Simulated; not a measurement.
According to the unnamed program at the PBE level (PAW), GaP in the wurtzite structure (P6_3mc) relaxes to a = 3.882 Å, c = 6.395 Å. Ga has 4 nearest neighbours from 2.38 Å (tetrahedral); P has 4 nearest neighbours from 2.38 Å (tetrahedral). Against the elements it lies at -0.42 eV/atom, with no fitted shifts.

The Kohn–Sham gap is 1.29 eV (direct). The valence maximum lies at Γ and the conduction minimum at Γ. The electron mass is 0.13, 0.13, 1.1 mₑ (principal values).

An equation-of-state fit gives a bulk modulus of 76.3 GPa.

The workflow started from a Materials Project entry (that database holds measured and hypothetical structures alike); the Crystallography Open Database copy checked does not list it. It is not the phase usual at ambient conditions (space group No. 216). The cell was relaxed with PBE under the symmetry of its start; its stability against distortions is not shown here. The references are the lowest solids computed at this level, not always the standard phases. Scalar-relativistic: spin–orbit coupling is off unless named, which matters more the heavier the elements.

Potentials: the later of the program's two PAW sets.
